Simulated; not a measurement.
An unnamed-code run. Input:

Unnamed-code input:
```yaml
crystal:
  lattice:
    - [4.5196345082, 0.0, 0.0]
    - [0.0, 7.6211033773, 0.0]
    - [0.0, 0.0, 26.0]
  periodic: [true, true, false]
  atoms:
    - { symbol: B, position: [0.8586346315, 0.5947537653, 0.5] }
    - { symbol: N, position: [0.6802902354, 0.75, 0.5] }
    - { symbol: B, position: [0.8586346315, 0.9052462347, 0.5] }
    - { symbol: N, position: [0.1841451871, 0.906306806, 0.5] }
    - { symbol: B, position: [0.3586140404, 0.75, 0.5] }
    - { symbol: N, position: [0.1841451871, 0.593693194, 0.5] }
    - { symbol: N, position: [0.8158548129, 0.093693194, 0.5] }
    - { symbol: B, position: [0.6413859596, 0.25, 0.5] }
    - { symbol: N, position: [0.8158548129, 0.406306806, 0.5] }
    - { symbol: B, position: [0.1413653685, 0.4052462347, 0.5] }
    - { symbol: N, position: [0.3197097646, 0.25, 0.5] }
    - { symbol: B, position: [0.1413653685, 0.0947537653, 0.5] }
kpoints:
  mp_grid: { grid: [4, 4, 1] }
hamiltonian:
  xc: hse06
  pseudopotentials: { kind: paw }
scf:
  n_extra_bands: 12
  occupations: { method: fixed }
output:
  eigenvalues: true
  eigenstates:
    e_range: [-9.0, 7.8]
    kpoints:
      - [0.0, 0.0, 0.0]  # VBM
      - [0.0, 0.0, 0.0]  # CBM
      - [0.0, 0.0, 0.0]  # GAMMA
      - [0.5, 0.0, 0.0]  # X
      - [0.5, 0.5, 0.0]  # S
      - [0.0, 0.5, 0.0]  # Y
```

Output (shortened):

```
Pseudopotentials: kind: paw
Pseudopotential: B, paw, valence charge 3
Pseudopotential: N, paw, valence charge 5
Functional definition: HSE06
davidson cushion auto → on  (no smearing: the cushion is to keep the highest requested band from converging to the state above it …
exact exchange (on PAW files that of the plane waves, all of it where the separable form is declined too) is computed from pair densities and not by …
Crystal: 12 atoms, lattice volume = 895.560 Å³
Basis set: ecut = 420 eV, 17513 PW (Γ)
Bands: 36, of which v1, the nominal top of the filled ones, is band 24 counted from 1 (23 counted from 0)
Symmetry: 8 space group operations
Space group: Pmma (ITA 51), of the structure as read, at distance tolerance 9.6e-5 Å
k-points: 9 of 16
PAW frozen core: B, regenerated for the run's functional, and the local potential with it
PAW frozen core: N, regenerated for the run's functional, and the local potential with it
Initial wavefunctions: pseudopotential atomic-orbital guess
Eigensolver: davidson
Functional: x = pbe(κ = 0.804, μ = 0.2195149727645171), c = pbe(β = 0.06672455060314922), warm-up for x = pbe(κ = 0.804, μ = 0.2195149727645171) + 0.25 (exact …
SCF iter   1: F=—  HF=-3251.115039 eV  |F-HF|=—  |Δ(HF+E_count)|=         —  Δρ=2.66e-3  dr2=5.24e-2  ethr=1.77e-3  ⟨swp⟩=18.0  Hψ=2277  notcnv=0
preconditioner: auto → none
SCF iter   2: F=—  HF=-3251.112240 eV  |F-HF|=—  |Δ(HF+E_count)|=   2.80e-3  Δρ=1.27e-3  dr2=9.68e-3  ethr=1.09e-4  ⟨swp⟩=5.4  Hψ=1093  notcnv=0  defer=5
SCF iter   3: F=—  HF=-3251.111516 eV  |F-HF|=—  |Δ(HF+E_count)|=   7.23e-4  Δρ=5.89e-4  dr2=1.39e-3  ethr=2.02e-5  ⟨swp⟩=4.7  Hψ=975  notcnv=0  defer=4
SCF iter   4: F=-3251.112294 eV  HF=-3251.112295 eV  |F-HF|=8.76e-7  |Δ(HF+E_count)|=   7.79e-4  Δρ=2.07e-4  dr2=3.33e-4  ethr=2.90e-6  ⟨swp⟩=6.1  Hψ=1108  notcnv=0  defer=2
SCF 1 stopped early in 4 iterations: F = -3251.112294 eV  dr2 = 3.33e-4
Crystal: 12 atoms, lattice volume = 895.560 Å³
Initial density: handed on by an earlier stage of this run
Initial wavefunctions: those handed on with the density
Functional: x = pbe(κ = 0.804, μ = 0.2195149727645171) + 0.25 (exact − pbe) at short range (hse, ω = 0.20786987370883472 Å⁻¹), c = pbe(β = 0.06672455060314922); HSE06 as pw.x's `hse` composes it (authors' and Libxc's form: `xc: wpbeh`)
Exchange kernel: α = 0.2500, screened, ω = 0.2079 Å⁻¹, Wigner–Seitz truncation, v(0) = 1045.4476 eV·Å³, q-mesh 4×4×1, nearest image of the exchange supercell L …
Frozen-core exchange: fock
SCF iter   1: F=—  HF=-3251.602267 eV  |F-HF|=—  |Δ(HF+E_count)|=         —  Δρ=2.77e-3  dr2=4.83e-2  ethr=6.94e-6  ⟨swp⟩=12.9  Hψ=2076  notcnv=0
preconditioner: auto → none
SCF iter   2: F=—  HF=-3251.585498 eV  |F-HF|=—  |Δ(HF+E_count)|=   1.68e-2  Δρ=1.24e-3  dr2=7.14e-3  ethr=6.94e-6  ⟨swp⟩=6.9  Hψ=1357  notcnv=0  defer=21
SCF iter   3: F=—  HF=-3251.601484 eV  |F-HF|=—  |Δ(HF+E_count)|=   1.60e-2  Δρ=5.94e-4  dr2=2.78e-3  ethr=6.94e-6  ⟨swp⟩=4.6  Hψ=1080  notcnv=0  defer=2
iter 4 solved again at ethr=4.38e-8 eV; its pass at ethr=5.61e-6 eV (dr2=2.10e-5 eV) is discarded
SCF iter   4: F=—  HF=-3251.600614 eV  |F-HF|=—  |Δ(HF+E_count)|=   8.70e-4  Δρ=6.92e-5  dr2=5.99e-5  ethr=4.38e-8  ⟨swp⟩=6.1  Hψ=2166  notcnv=0
SCF iter   5: F=—  HF=-3251.600934 eV  |F-HF|=—  |Δ(HF+E_count)|=   3.20e-4  Δρ=7.83e-5  dr2=4.68e-5  ethr=4.38e-8  ⟨swp⟩=7.8  Hψ=1425  notcnv=0  defer=24
SCF iter   6: F=-3251.600925 eV  HF=-3251.600926 eV  |F-HF|=3.37e-7  |Δ(HF+E_count)|=   8.60e-6  Δρ=1.29e-5  dr2=2.46e-6  ethr=4.38e-8  ⟨swp⟩=5.8  Hψ=1184  notcnv=0  defer=68
SCF 2 stopped early in 6 iterations: F = -3251.600925 eV  dr2 = 2.46e-6
hybrid outer 1: dexx = +2.046e-2 eV, tail = 3.98e-5 eV
Crystal: 12 atoms, lattice volume = 895.560 Å³
Exchange kernel: α = 0.2500, screened, ω = 0.2079 Å⁻¹, Wigner–Seitz truncation, v(0) = 1045.4476 eV·Å³, q-mesh 4×4×1, nearest image of the exchange supercell L …
Frozen-core exchange: fock
SCF iter   1: F=—  HF=-3251.601132 eV  |F-HF|=—  |Δ(HF+E_count)|=         —  Δρ=1.43e-5  dr2=8.04e-7  ethr=4.15e-7  ⟨swp⟩=7.1  Hψ=1064  notcnv=0
preconditioner: auto → none
SCF iter   2: F=—  HF=-3251.601132 eV  |F-HF|=—  |Δ(HF+E_count)|=   3.18e-7  Δρ=5.71e-6  dr2=1.99e-7  ethr=1.55e-9  ⟨swp⟩=7.3  Hψ=1406  notcnv=0  defer=39
iter 3 solved again at ethr=2.14e-11 eV; its pass at ethr=3.55e-10 eV (dr2=1.03e-8 eV) is discarded
SCF iter   3: F=-3251.601132 eV  HF=-3251.601132 eV  |F-HF|=1.19e-8  |Δ(HF+E_count)|=   1.12e-7  Δρ=1.92e-6  dr2=1.23e-8  ethr=2.14e-11  ⟨swp⟩=5.1  Hψ=2084  notcnv=0  defer=39
SCF 3 converged in 3 iterations: F = -3251.601132 eV  dr2 = 1.23e-8
hybrid outer 2: dexx = +5.514e-7 eV, tail = 4.01e-8 eV, Δε = 1.31e-3 eV (about 4.71e-5 eV left of the loop's levels)
the search or the solves at the SCF's close seem to have found levels that the self-consistency loop had missed (the run counts 1) …
NSCF: frozen V_eff on 6 k-points
hybrid SCF converged: 2 outer / 9 inner (+4 warm-up), last move |dexx| = 5.51e-7 eV, tail = 4.01e-8 eV
Stability not checked (fock_operator)
Free energy (F): -3251.601132 eV
Frozen-core exchange: fock
Harris-Foulkes:  -3251.601132 eV  (|F-HF|=1.19e-8)
Internal energy: -3251.601132 eV  (E = F + TS)
E sigma→0 (E₀):  -3251.601132 eV
Fermi energy:    -6.232898 eV
--- Per-component energies (eV) ---
  E_band       = -693.940924
  E_kinetic    = 1098.836322
  E_local      = -37697.404667  (includes V_loc(G=0)·N_el)
  E_nonlocal   = 341.204788
  E_hartree    = 18229.845923
  E_xc         = -446.681541
  E_vxc        = -548.570020  (∫ρ·V_xc dr)
  E_exx        = -115.914752  (= α·E_x^exact, valence–valence)
  E_paw        = -1230.540631  (= ΣΔE_a)
  E_vpaw       = -115.874641  (= ΣTr[D̂ρ^β])
  E_aug_tail   = 0.000604  (compensation charges beyond the density's cutoff)
  E_ewald      = 16569.261041
  E_core_change = -0.208219  (= ΣΔE_core)
  E_smearing   =  0.000000  (= −TS)
  E_closure    =  0.000000  (closes the sum)
  Σ components = -3251.601132   (vs F -3251.601132, Δ=1.36e-12)
  [band-id]    e_kinetic+e_local+e_nonlocal+2·e_hartree+e_vxc+2·e_exx+e_vpaw+e_augmentation_tail = -693.945273   (vs E_band -693.940924, Δ=-4.35e-3)
--- Band table (eV; the first three rows and the last of 9) ---
  k-point 0: bands = ["-26.2011", "-24.9777", "-24.5657", "-23.3194", "-22.4834", "-21.4073", "-16.8940", "-15.2074", "-15.1143", "-14.9784", "-14.2512", "-12.9370", "-12.6485", "-12.3141", "-10.5423", "-10.2141", "-10.0680", "-9.9508", "-9.8433", "-8.8927", "-8.1449", "-7.6435", "-7.1654", "-6.2329", "-1.7057", "-0.9055", "-0.1441", "0.1138", "0.3592", "0.5913", "0.7230", "1.4353", "1.6304", "1.7029", "1.8683", "2.0373"]
  k-point 1: bands = ["-26.1056", "-25.3869", "-24.1205", "-23.3909", "-22.3873", "-21.6319", "-16.6313", "-15.6425", "-15.0850", "-14.6872", "-14.0101", "-13.8618", "-12.1714", "-11.5404", "-11.0610", "-10.9426", "-10.1894", "-9.5197", "-9.0830", "-9.0691", "-8.2188", "-7.5278", "-7.3732", "-6.5677", "-1.3039", "-0.7360", "0.0123", "0.2539", "0.4988", "0.5223", "0.5627", "0.7495", "1.2433", "1.4482", "1.6005", "1.8169"]
  k-point 2: bands = ["-25.8254", "-25.8254", "-23.6442", "-23.6442", "-22.0740", "-22.0740", "-16.1009", "-16.1009", "-14.9311", "-14.9311", "-13.9505", "-13.9505", "-11.7481", "-11.7481", "-10.9478", "-10.9478", "-10.1929", "-10.1929", "-8.5877", "-8.5877", "-8.0330", "-8.0330", "-7.1663", "-7.1663", "-0.3392", "-0.3392", "-0.2407", "-0.2407", "0.4796", "0.4796", "0.6372", "0.6372", "1.0093", "1.0093", "1.2217", "1.2217"]
  k-point 8: bands = ["-25.4053", "-25.4053", "-24.0864", "-24.0864", "-22.4644", "-22.4644", "-16.4609", "-16.4609", "-13.5646", "-13.5646", "-12.9342", "-12.9342", "-11.4706", "-11.4706", "-10.8336", "-10.8336", "-10.2681", "-10.2681", "-9.6754", "-9.6754", "-9.6639", "-9.6639", "-7.0056", "-7.0056", "-0.8483", "-0.8483", "1.4370", "1.4370", "1.7008", "1.7008", "1.9860", "1.9860", "2.1583", "2.1583", "2.8197", "2.8197"]
  the weakly bound empty levels are not read free of the cell's end (exact_exchange)
  band table: 36 of 36 bands, residual norms ≤ 1.0e-3 eV
```

Cost: around 19 core-minutes (rough) on shared cores.

The points marked VBM and CBM come from a semilocal run.

The layer was typed in or built on a layer type; whether it exists free-standing was not checked. It is flat by the symmetry kept. The cell was relaxed with r²SCAN+D4 under the symmetry of its start; whether a distortion lowers the energy is not shown.

Potentials: the later of the program's two PAW sets.

The unnamed code is a plane-wave DFT program.
